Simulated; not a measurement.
A starting guess for BeS:

```xyz
2
Lattice="0.0000 2.3990 2.3990 2.3990 0.0000 2.3990 2.3990 2.3990 0.0000" Properties=species:S:1:pos:R:3 pbc="T T T"
S      3.5984     3.5984     3.5984
Be     0.0000     0.0000     0.0000
```

Problem. What pressure does PBEsol (plane waves, PAW) find here?

Solution. 2.5 GPa.

Problem. Cell and atoms are relaxed under the start's symmetry. What changes?

Solution. The volume grows by 2.5 % and the energy changes by -3 meV/atom; space group F-43m. Structure at the end of this first relaxation, on a 9×9×9 k-mesh:
```xyz
2
Lattice="0.0000 2.4187 2.4187 2.4187 0.0000 2.4187 2.4187 2.4187 0.0000" Properties=species:S:1:pos:R:3 pbc="T T T"
S      3.6280     3.6280     3.6280
Be     0.0000     0.0000     0.0000
```

Symmetry was held in the PBEsol relaxation.

Potentials: the later of the program's two PAW sets.
